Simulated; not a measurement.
An input:

Input:
```yaml
crystal:
  lattice:
    - [5.4723540031, 0.0, 0.0]
    - [-2.7361770015, 4.7391975851, 0.0]
    - [0.0, 0.0, 4.3597503539]
  atoms:
    - { symbol: Tc, position: [0.3333333333, 0.6666666667, 0.75] }
    - { symbol: Tc, position: [0.6666666667, 0.3333333333, 0.25] }
    - { symbol: Ir, position: [0.1667259656, 0.3334519312, 0.25] }
    - { symbol: Ir, position: [0.8332740344, 0.6665480688, 0.75] }
    - { symbol: Ir, position: [0.8332740344, 0.1667259656, 0.75] }
    - { symbol: Ir, position: [0.1667259656, 0.8332740344, 0.25] }
    - { symbol: Ir, position: [0.6665480688, 0.8332740344, 0.25] }
    - { symbol: Ir, position: [0.3334519312, 0.1667259656, 0.75] }
kpoints:
  mp_grid: { grid: [9, 9, 10] }
hamiltonian:
  xc: r2scan
  pseudopotentials: { kind: paw }
scf:
  occupations: { method: gaussian, width: 0.1 }
relax:
  f_tol: 0.01
  max_steps: 60
  cell: { stress_tol: 0.015 }
output: { eigenvalues: true }
```

Question: How many symmetry operations and irreducible k-points will the run report?

Answer: 24 operations, 72 of 810 k-points.

Question: With a cutoff of 500 eV, how many plane waves at Γ?

Answer: 2871.

It took about 3 core-minutes (a rough figure) on shared server cores.

Space group P6_3/mmc. The workflow started from a Materials Project entry (that database holds measured and hypothetical structures alike); the Crystallography Open Database copy checked does not list it. With Tc and Ir taken as one species the cell reduces to a smaller hcp cell of the same space group, so it may be an ordered model of a mixed-site phase. Its standing as an ambient phase is unchecked. The cell was relaxed with r²SCAN under the symmetry of its start; its stability against distortions is not shown here. The run is not spin-polarised. Spin–orbit coupling is left out wherever it is not named.

Potentials: the later of the program's two PAW sets.

The program is a plane-wave DFT code.
